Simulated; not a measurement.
# Relaxation of CuHg2

Computed with DFT PBEsol, scalar-relativistic, plane waves, PAW. Settings: 420 eV cutoff, 12×12×14 k-mesh, Gaussian smearing of 0.10 eV, no spin polarisation.

What was changed in NaHg2: Na → Cu on all its sites, cell and atoms relaxed.

Spin–orbit coupling is left out, which can shift energies with elements as heavy as these.

Command:

```bash
dft run input.yaml --threads 1 --pin off --max-ram 2560MiB --backend cpu --events-out ev --progress --plain --runs-dir out
```

Input:

```yaml
crystal:
  lattice:
    - [4.7782318397, 0.0, 0.0]
    - [-2.3891159198, 4.1380701583, 0.0]
    - [0.0, 0.0, 2.9855331494]
  atoms:
    - { symbol: Cu, position: [0.0, 0.0, 0.0] }
    - { symbol: Hg, position: [0.3333333333, 0.6666666667, 0.5] }
    - { symbol: Hg, position: [0.6666666667, 0.3333333333, 0.5] }
basis:
  ecutwfc: 420
kpoints:
  mp_grid: { grid: [12, 12, 14] }
hamiltonian:
  xc: pbesol
scf:
  occupations: { method: gaussian, width: 0.1 }
output:
  forces: true
  stress: true
  eigenvalues: true
relax:
  adjacent_minimum: "off"
  f_tol: 0.01
  max_steps: 60
  cell: { stress_tol: 0.1 }
```

F is the free energy. Steps run on the plane waves of an earlier cell, but the last one, and at times one on the way, on a freshly chosen basis, so a repeated geometry can differ a little in energy.

Steps:

| step | F − F(1) (eV) | largest force component (eV/Å) | V (Å³/atom) | P (GPa) |
| --- | --- | --- | --- | --- |
| 1 | 0.0000 | 0.000 | 19.677 | -3.82 |
| 2 | -0.0519 | 0.000 | 18.183 | 1.96 |
| 3 | -0.0580 | 0.000 | 18.638 | -0.26 |
| 4 | -0.0585 | 0.000 | 18.579 | -0.01 |
| 5 | -0.0571 | 0.000 | 18.579 | 0.00 |

Relaxed structure:

```yaml
crystal:
  lattice:
    - [4.74192, 0.00000, 0.00000]
    - [-2.37096, 4.10662, 0.00000]
    - [0.00000, 0.00000, 2.86228]
  atoms:
    - { symbol: Cu, position: [0.00000, 0.00000, 0.00000] }
    - { symbol: Hg, position: [0.33333, 0.66667, 0.50000] }
    - { symbol: Hg, position: [0.66667, 0.33333, 0.50000] }
```

The structure is hexagonal, space group P6/mmm (No. 191). Conventional cell: a = 4.742 Å, b = 4.742 Å, c = 2.862 Å, α = 90.00°, β = 90.00°, γ = 120.00°. Cu (site symmetry 6/mmm) is surrounded by 2 Cu at 2.86 Å and 12 Hg at 3.09 Å. Hg (site symmetry -6m2) has 5 Hg at 2.74 to 2.86 Å and 6 Cu at 3.09 Å as nearest neighbours.

The run converged. Time: 91 s on 1 thread of Arm Neoverse V1, on a shared host, peak memory 0.51 GiB.